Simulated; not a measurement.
Input:

Input:
```yaml
crystal:
  lattice:
    - [1.6792087217, 0.9694916075, 5.4876]
    - [-1.6792087217, 0.9694916075, 5.4876]
    - [0.0, -1.938983215, 5.4876]
  atoms:
    - { symbol: Al, position: [0.0, 0.0, 0.0] }
    - { symbol: N, position: [0.875, 0.875, 0.875] }
    - { symbol: Si, position: [0.5, 0.5, 0.5] }
    - { symbol: Si, position: [0.374967, 0.374967, 0.374967] }
kpoints:
  mp_grid: { grid: [8, 8, 8] }
basis: { xc_grid: 2 }
hamiltonian:
  xc: pbe
  pseudopotentials: { paw: { folder: ./paw }, kind: paw }
scf:
  occupations: { method: gaussian, width: 0.05 }
relax:
  f_tol: 0.02
  max_steps: 150
  cell: {}
output: { eigenvalues: true }
```

Output (shortened):

```
basis.fft_grid_basis auto: the FFT boxes are laid along the combinations [[1, 0, -1], [0, 1, -1], [0, 0, 1]] of the cell's own vectors, 3.358, 3.358 and 5.820 …
Pseudopotential: Al, paw, valence charge 3
Pseudopotential: N, paw, valence charge 5
Pseudopotential: Si, paw, valence charge 4
Functional definition: PBE
Crystal: 4 atoms, lattice volume = 53.602 Å³
Basis set: ecut = 420 eV, 1075 PW (Γ), FFT grids on a1−a3, a2−a3, a3, exchange–correlation on 48×48×80 points (8 copies of the dense FFT grid, shifted against one another)
Bands: 12, of which v1, the nominal top of the filled ones, is band 8 counted from 1 (7 counted from 0)
Symmetry: 6 space group operations
Space group: R3m (ITA 160), of the structure as read, at distance tolerance 3.8e-5 Å
k-points: 65 of 512 (time reversal used)
the search or the solves at the SCF's close seem to have found levels that the self-consistency loop had missed (the run counts 1) …
SCF 1 converged in 9 iterations: F = -2189.394899 eV  dr2 = 4.68e-8
relax step   1: F+E_penalty+E_count = -2189.39489939 eV  Δ(F+E_penalty+E_count) = +0.000e0 eV  max|allowed force component| = 5.945e0 eV/Å  Δτ_max = 0.0000 Å  P = +33.677 GPa  Ω = 53.602 Å³  (9 SCF iters, dr2 threshold 1.00e-7 eV, accepted)
Crystal: 4 atoms, lattice volume = 60.588 Å³
Basis set: ecut = 420 eV, 1201 PW (Γ), FFT grids on a1−a3, a2−a3, a3, exchange–correlation on 48×48×80 points (8 copies of the dense FFT grid, shifted against one another)
SCF 2 converged in 7 iterations: F = -2191.587859 eV  dr2 = 1.14e-7
relax step   2: F+E_penalty+E_count = -2191.58785942 eV  Δ(F+E_penalty+E_count) = -2.193e0 eV  max|allowed force component| = 2.829e0 eV/Å  Δτ_max = 0.1934 Å  P = +5.514 GPa  Ω = 60.588 Å³  energy of the carried Pulay correction = -4.316e-3 eV  (7 SCF iters, …
Crystal: 4 atoms, lattice volume = 62.366 Å³
Basis set: ecut = 420 eV, 1239 PW (Γ), FFT grids on a1−a3, a2−a3, a3, exchange–correlation on 48×48×80 points (8 copies of the dense FFT grid, shifted against one another)
SCF 3 converged in 9 iterations: F = -2192.098090 eV  dr2 = 1.43e-8
relax step   3: F+E_penalty+E_count = -2192.09809024 eV  Δ(F+E_penalty+E_count) = -5.102e-1 eV  max|allowed force component| = 7.885e-1 eV/Å  Δτ_max = 0.1572 Å  P = -2.404 GPa  Ω = 62.366 Å³  energy of the carried Pulay correction = -5.331e-3 eV  (9 SCF …
Crystal: 4 atoms, lattice volume = 61.402 Å³
Basis set: ecut = 420 eV, 1221 PW (Γ), FFT grids on a1−a3, a2−a3, a3, exchange–correlation on 48×48×80 points (8 copies of the dense FFT grid, shifted against one another)
SCF 4 converged in 7 iterations: F = -2192.230885 eV  dr2 = 1.01e-7
relax step   4: F+E_penalty+E_count = -2192.23088468 eV  Δ(F+E_penalty+E_count) = -1.328e-1 eV  max|allowed force component| = 1.065e0 eV/Å  Δτ_max = 0.1043 Å  P = -4.191 GPa  Ω = 61.402 Å³  energy of the carried Pulay correction = -4.785e-3 eV  (7 SCF iters, …
Crystal: 4 atoms, lattice volume = 59.578 Å³
Basis set: ecut = 420 eV, 1209 PW (Γ), FFT grids on a1−a3, a2−a3, a3, exchange–correlation on 48×48×80 points (8 copies of the dense FFT grid, shifted against one another)
SCF 5 converged in 6 iterations: F = -2192.326043 eV  dr2 = 2.55e-7
relax step   5: F+E_penalty+E_count = -2192.32604268 eV  Δ(F+E_penalty+E_count) = -9.516e-2 eV  max|allowed force component| = 4.310e-1 eV/Å  Δτ_max = 0.0224 Å  P = -3.493 GPa  Ω = 59.578 Å³  energy of the carried Pulay correction = -3.725e-3 eV  (6 SCF …
Crystal: 4 atoms, lattice volume = 55.373 Å³
Basis set: ecut = 420 eV, 1059 PW (Γ), FFT grids on a1−a3, a2−a3, a3, exchange–correlation on 48×48×80 points (8 copies of the dense FFT grid, shifted against one another)
SCF 6 converged in 7 iterations: F = -2192.508367 eV  dr2 = 4.55e-8
relax step   6: F+E_penalty+E_count = -2192.50836680 eV  Δ(F+E_penalty+E_count) = -1.823e-1 eV  max|allowed force component| = 6.888e-1 eV/Å  Δτ_max = 0.0447 Å  P = -0.319 GPa  Ω = 55.373 Å³  energy of the carried Pulay correction = -1.146e-3 eV  (7 SCF …
Crystal: 4 atoms, lattice volume = 52.277 Å³
Basis set: ecut = 420 eV, 995 PW (Γ), FFT grids on a1−a3, a2−a3, a3, exchange–correlation on 48×48×80 points (8 copies of the dense FFT grid, shifted against one another)
SCF 7 converged in 7 iterations: F = -2192.740509 eV  dr2 = 1.45e-7
relax step   7: F+E_penalty+E_count = -2192.74050879 eV  Δ(F+E_penalty+E_count) = -2.321e-1 eV  max|allowed force component| = 1.729e0 eV/Å  Δτ_max = 0.0648 Å  P = +4.632 GPa  Ω = 52.277 Å³  energy of the carried Pulay correction = +8.828e-4 eV  (7 SCF iters, …
Crystal: 4 atoms, lattice volume = 52.111 Å³
Basis set: ecut = 420 eV, 989 PW (Γ), FFT grids on a1−a3, a2−a3, a3, exchange–correlation on 48×48×80 points (8 copies of the dense FFT grid, shifted against one another)
SCF 8 converged in 7 iterations: F = -2193.184444 eV  dr2 = 6.30e-8
relax step   8: F+E_penalty+E_count = -2193.18444381 eV  Δ(F+E_penalty+E_count) = -4.439e-1 eV  max|allowed force component| = 1.492e0 eV/Å  Δτ_max = 0.0775 Å  P = +3.758 GPa  Ω = 52.111 Å³  energy of the carried Pulay correction = +9.948e-4 eV  (7 SCF iters, …
Crystal: 4 atoms, lattice volume = 51.507 Å³
Basis set: ecut = 420 eV, 997 PW (Γ), FFT grids on a1−a3, a2−a3, a3, exchange–correlation on 48×48×80 points (8 copies of the dense FFT grid, shifted against one another)
SCF 9 converged in 7 iterations: F = -2193.523310 eV  dr2 = 7.14e-8
relax step   9: F+E_penalty+E_count = -2193.52330994 eV  Δ(F+E_penalty+E_count) = -3.389e-1 eV  max|allowed force component| = 5.635e-1 eV/Å  Δτ_max = 0.0702 Å  P = +3.181 GPa  Ω = 51.507 Å³  energy of the carried Pulay correction = +1.406e-3 eV  (7 SCF …
Crystal: 4 atoms, lattice volume = 51.368 Å³
Basis set: ecut = 420 eV, 1021 PW (Γ), FFT grids on a1−a3, a2−a3, a3, exchange–correlation on 48×48×80 points (8 copies of the dense FFT grid, shifted against one another)
SCF 10 converged in 7 iterations: F = -2193.629554 eV  dr2 = 1.60e-8
relax step  10: F+E_penalty+E_count = -2193.62955401 eV  Δ(F+E_penalty+E_count) = -1.062e-1 eV  max|allowed force component| = 2.451e-1 eV/Å  Δτ_max = 0.0345 Å  P = +1.731 GPa  Ω = 51.368 Å³  energy of the carried Pulay correction = +1.501e-3 eV  (7 SCF …
Crystal: 4 atoms, lattice volume = 52.148 Å³
Basis set: ecut = 420 eV, 1027 PW (Γ), FFT grids on a1−a3, a2−a3, a3, exchange–correlation on 48×48×80 points (8 copies of the dense FFT grid, shifted against one another)
SCF 11 converged in 6 iterations: F = -2193.639264 eV  dr2 = 4.19e-8
relax step  11: F+E_penalty+E_count = -2193.63926438 eV  Δ(F+E_penalty+E_count) = -9.710e-3 eV  max|allowed force component| = 9.905e-2 eV/Å  Δτ_max = 0.0197 Å  P = +0.209 GPa  Ω = 52.148 Å³  energy of the carried Pulay correction = +9.696e-4 eV  (6 SCF …
Crystal: 4 atoms, lattice volume = 58.518 Å³
Basis set: ecut = 420 eV, 1111 PW (Γ), FFT grids on a1−a3, a2−a3, a3, exchange–correlation on 48×48×80 points (8 copies of the dense FFT grid, shifted against one another)
SCF 12 converged in 8 iterations: F = -2192.497874 eV  dr2 = 3.72e-9
relax step  12: F+E_penalty+E_count = -2192.49787380 eV  Δ(F+E_penalty+E_count) = +1.141e0 eV  max|allowed force component| = 4.109e0 eV/Å  Δτ_max = 0.1304 Å  P = -13.959 GPa  Ω = 58.518 Å³  energy of the carried Pulay correction = -3.093e-3 eV  (8 SCF iters, …
Crystal: 4 atoms, lattice volume = 52.262 Å³
SCF 13 converged in 10 iterations: F = -2193.639387 eV  dr2 = 1.80e-11
relax step  13: F+E_penalty+E_count = -2193.63938686 eV  Δ(F+E_penalty+E_count) = -1.225e-4 eV  max|allowed force component| = 3.043e-2 eV/Å  Δτ_max = 0.0023 Å  P = -0.141 GPa  Ω = 52.262 Å³  energy of the carried Pulay correction = +8.926e-4 eV  (10 SCF iters, accepted)
Crystal: 4 atoms, lattice volume = 52.221 Å³
SCF 14 converged in 6 iterations: F = -2193.639493 eV  dr2 = 4.39e-10
relax step  14: F+E_penalty+E_count = -2193.63949331 eV  Δ(F+E_penalty+E_count) = -1.065e-4 eV  max|allowed force component| = 2.964e-3 eV/Å  Δτ_max = 0.0007 Å  P = -0.008 GPa  Ω = 52.221 Å³  energy of the carried Pulay correction = +9.206e-4 eV  (6 SCF …
Crystal: 4 atoms, lattice volume = 52.221 Å³
Basis set: ecut = 420 eV, 1027 PW (Γ), FFT grids on a1−a3, a2−a3, a3, exchange–correlation on 40×40×108 points (8 copies of the dense FFT grid, shifted against one another)
SCF 15 converged in 9 iterations: F = -2193.800525 eV  dr2 = 7.53e-12
relax step  15: F+E_penalty+E_count = -2193.80052486 eV  Δ(F+E_penalty+E_count) = -1.610e-1 eV  max|allowed force component| = 1.999e-1 eV/Å  Δτ_max = 0.0000 Å  P = +2.220 GPa  Ω = 52.221 Å³  stress off target by 5.95e0 GPa  SCF on the basis re-selected at …
Crystal: 4 atoms, lattice volume = 53.183 Å³
Basis set: ecut = 420 eV, 1045 PW (Γ), FFT grids on a1−a3, a2−a3, a3, exchange–correlation on 40×40×108 points (8 copies of the dense FFT grid, shifted against one another)
SCF 16 converged in 6 iterations: F = -2193.821707 eV  dr2 = 9.61e-8
relax step  16: F+E_penalty+E_count = -2193.82170739 eV  Δ(F+E_penalty+E_count) = -2.118e-2 eV  max|allowed force component| = 9.738e-2 eV/Å  Δτ_max = 0.0134 Å  P = +0.325 GPa  Ω = 53.183 Å³  energy of the carried Pulay correction = -6.046e-4 eV  (6 SCF …
Crystal: 4 atoms, lattice volume = 53.420 Å³
SCF 17 converged in 6 iterations: F = -2193.824019 eV  dr2 = 2.22e-8
relax step  17: F+E_penalty+E_count = -2193.82401853 eV  Δ(F+E_penalty+E_count) = -2.311e-3 eV  max|allowed force component| = 2.291e-2 eV/Å  Δτ_max = 0.0115 Å  P = +0.025 GPa  Ω = 53.420 Å³  energy of the carried Pulay correction = -7.505e-4 eV  (6 SCF …
Crystal: 4 atoms, lattice volume = 53.521 Å³
SCF 18 converged in 6 iterations: F = -2193.823877 eV  dr2 = 1.49e-9
relax step  18: F+E_penalty+E_count = -2193.82387710 eV  Δ(F+E_penalty+E_count) = +1.414e-4 eV  max|allowed force component| = 6.611e-2 eV/Å  Δτ_max = 0.0031 Å  P = -0.033 GPa  Ω = 53.521 Å³  energy of the carried Pulay correction = -8.123e-4 eV  (6 SCF …
Crystal: 4 atoms, lattice volume = 53.452 Å³
SCF 19 converged in 7 iterations: F = -2193.824065 eV  dr2 = 2.75e-11
relax step  19: F+E_penalty+E_count = -2193.82406527 eV  Δ(F+E_penalty+E_count) = -4.675e-5 eV  max|allowed force component| = 1.788e-3 eV/Å  Δτ_max = 0.0018 Å  P = +0.017 GPa  Ω = 53.452 Å³  energy of the carried Pulay correction = -7.704e-4 eV  (7 SCF iters, accepted)
Crystal: 4 atoms, lattice volume = 53.463 Å³
SCF 20 converged in 6 iterations: F = -2193.824061 eV  dr2 = 1.39e-11
relax step  20: F+E_penalty+E_count = -2193.82406085 eV  Δ(F+E_penalty+E_count) = +4.425e-6 eV  max|allowed force component| = 2.412e-4 eV/Å  Δτ_max = 0.0003 Å  P = +0.001 GPa  Ω = 53.463 Å³  energy of the carried Pulay correction = -7.772e-4 eV  (6 SCF …
Crystal: 4 atoms, lattice volume = 53.463 Å³
SCF 21 converged in 6 iterations: F = -2193.825036 eV  dr2 = 3.38e-11
relax step  21: F+E_penalty+E_count = -2193.82503638 eV  Δ(F+E_penalty+E_count) = -9.755e-4 eV  max|allowed force component| = 5.040e-4 eV/Å  Δτ_max = 0.0000 Å  P = +0.032 GPa  Ω = 53.463 Å³  stress off target by 5.69e-2 GPa  SCF on the basis re-selected at …
Crystal: 4 atoms, lattice volume = 53.479 Å³
SCF 22 converged in 6 iterations: F = -2193.825029 eV  dr2 = 1.85e-11
relax step  22: F+E_penalty+E_count = -2193.82502865 eV  Δ(F+E_penalty+E_count) = +7.727e-6 eV  max|allowed force component| = 1.813e-4 eV/Å  Δτ_max = 0.0002 Å  P = +0.001 GPa  Ω = 53.479 Å³  energy of the carried Pulay correction = -1.014e-5 eV  (6 SCF …
Crystal: 4 atoms, lattice volume = 53.479 Å³
SCF 23 converged in 6 iterations: F = -2193.825039 eV  dr2 = 8.75e-12
relax step  23: F+E_penalty+E_count = -2193.82503944 eV  Δ(F+E_penalty+E_count) = -1.079e-5 eV  max|allowed force component| = 1.854e-4 eV/Å  Δτ_max = 0.0000 Å  P = +0.001 GPa  Ω = 53.479 Å³  stress off target by 2.87e-3 GPa  SCF on the basis re-selected at …
SCF converged after 6 iterations
Free energy (F): -2193.825039 eV
Harris-Foulkes:  -2193.825039 eV  (|F-HF|=1.36e-12)
Internal energy: -2193.823782 eV  (E = F + TS)
E sigma→0 (E₀):  -2193.824411 eV
Entropy (-TS):   -0.001257 eV (-0.314 meV/atom)
Fermi energy:    9.768620 eV
--- Per-component energies (eV) ---
  E_band       = 37.400936
  E_kinetic    = 237.758509
  E_local      = -410.526708  (includes V_loc(G=0)·N_el)
  E_nonlocal   = 88.698140
  E_hartree    = 175.223466
  E_xc         = -211.867879
  E_vxc        = -202.527619  (∫ρ·V_xc dr)
  E_paw        = -1619.982985  (= ΣΔE_a)
  E_vpaw       = -26.449195  (= ΣTr[D̂ρ^β])
  E_aug_tail   = 0.000906  (compensation charges beyond the density's cutoff)
  E_ewald      = -453.127232
  E_smearing   = -0.001257  (= −TS)
  E_closure    =  0.000000  (closes the sum)
  Σ components = -2193.825039   (vs F -2193.825039, Δ=0.00e0)
--- Forces (eV/Å), atoms counted from 1 ---
  atom   1  Al     0.00000000     0.00000000    -0.00008388
  atom   2  N      0.00000000     0.00000000     0.00005914
  atom   3  Si     0.00000000     0.00000000    -0.00015846
  atom   4  Si     0.00000000     0.00000000     0.00018612
  max |Σ_I F_I| component: 2.91e-6 eV/Å
--- Stress (GPa, compression-positive) ---
        0.000453       0.000000       0.000000
        0.000000       0.000453       0.000000
        0.000000       0.000000       0.002873
  P = ⅓ Tr σ = 0.0013 GPa (0.013 kbar)
--- Band table (eV; the first three rows and the last of 65) ---
  k-point 0: bands = ["-10.1882", "-2.3450", "-0.7281", "4.1386", "4.7578", "5.3990", "5.3990", "12.3143", "13.6176", "16.4704", "16.4704", "16.8973"]
  k-point 1: bands = ["-9.9272", "-2.0014", "-0.3705", "3.9352", "4.3563", "5.1350", "5.4701", "12.3199", "13.9234", "14.8560", "16.1234", "16.1837"]
  k-point 2: bands = ["-9.1954", "-1.0132", "0.6563", "1.8268", "4.5741", "4.8353", "6.5271", "10.3717", "12.3019", "13.0626", "14.9229", "14.9981"]
  k-point 64: bands = ["-10.1868", "-2.6340", "0.7308", "1.3039", "5.3990", "5.3990", "7.7815", "9.8886", "14.2409", "16.4436", "16.4436", "17.5521"]
--- Relaxed structure (20 steps of the walk, 18 accepted, 3 SCFs on fresh bases) ---
  F+E_penalty+E_count = -2193.82503944 eV   max|allowed force component| = 1.854e-4 eV/Å   (the final SCF, on the basis selected at the relaxed cell)
  cell:  # Å, volume = 53.4793 Å³
    - [1.4185600634709081, 0.8190060345065813, 7.671848541808393]
    - [-1.4185600634709081, 0.8190060345065813, 7.671848541808393]
    - [0.0, -1.6380120690131634, 7.671848541808393]
  atoms:
    - { symbol: Al, position: [-0.032693592726039895, -0.032693592726039895, -0.032693592726039875] }
    - { symbol: N, position: [0.8725546769287814, 0.8725546769287814, 0.8725546769287813] }
    - { symbol: Si, position: [0.5063369752302433, 0.5063369752302433, 0.5063369752302432] }
    - { symbol: Si, position: [0.403768940567015, 0.403768940567015, 0.4037689405670149] }
```

Cost: about 110 core-seconds (a rough figure) on shared cores.

The start of the workflow was typed in or built on a structure type; neither database checked (COD, Materials Project) lists it. Whether it is the stable phase at ambient conditions was not checked. Symmetry was held in the PBE relaxation; its stability against distortions is not shown here.

Potentials: the earlier of the program's two PAW sets.

The program is a plane-wave DFT code.
